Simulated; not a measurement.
CdAs₂:
```
CdAs2
1.0
   -4.07006     4.07006     2.37856
    4.07006    -4.07006     2.37856
    4.07006     4.07006    -2.37856
Cd As
2 4
Direct
  0.75000   0.25000   0.50000
  0.00000   0.00000   0.00000
  0.37500   0.56308   0.68808
  0.31308   0.12500   0.68808
  0.87500   0.68692   0.31192
  0.43692   0.62500   0.31192
```

Relaxed with plane-wave PAW PBE. Indices refer to the conventional cell of I4_122, a = 8.140 Å, b = 8.140 Å, c = 4.757 Å, α = 90.00°, β = 90.00°, γ = 90.00°.

**Question.** Simulate the powder diffraction pattern (Cu Kα, λ = 1.54184 Å; lines above 1 %) up to 2θ = 90°.

**Answer.** Simulated powder pattern, Cu Kα, λ = 1.54184 Å (kinematic, ideal powder, no thermal factors, no anomalous dispersion; the 30 strongest lines at most, above 1 %, up to 2θ = 90°):

```tsv
2θ (°)	d (Å)	I/Imax (%)	hkl
15.39	5.756	18	(110)
21.84	4.070	20	(200)
30.93	2.891	100	(211)
34.85	2.574	2.4	(310)
38.18	2.357	2.8	(301)
41.06	2.198	11	(112)
44.10	2.054	12	(202)
44.42	2.040	21	(321)
44.52	2.035	13	(400)
47.38	1.919	5.8	(330)
50.02	1.823	5.9	(411)
50.12	1.820	14	(420)
52.37	1.747	20	(312)
57.75	1.596	3.2	(510)
59.38	1.556	6.6	(103)
60.07	1.540	8.0	(431)+(501)
62.16	1.493	3.2	(332)
64.71	1.441	2.5	(521)
68.54	1.369	2.2	(303)
71.13	1.326	4.8	(512)
73.52	1.288	7.9	(611)
77.15	1.236	7.6	(413)
77.76	1.228	4.6	(541)
79.63	1.204	8.1	(532)
81.94	1.176	3.4	(631)
85.48	1.136	4.0	(433)+(503)
85.85	1.132	2.4	(622)
86.07	1.130	2.3	(701)
89.08	1.099	4.7	(224)
89.60	1.094	2.7	(523)
```

The workflow started from a Materials Project entry (that database holds measured and hypothetical structures alike); the Crystallography Open Database copy checked does not list it. Whether it is the stable phase at ambient conditions was not checked. The cell was relaxed with PBE under the symmetry of its start; whether a distortion lowers the energy is not shown.

Potentials: the earlier of the program's two PAW sets.
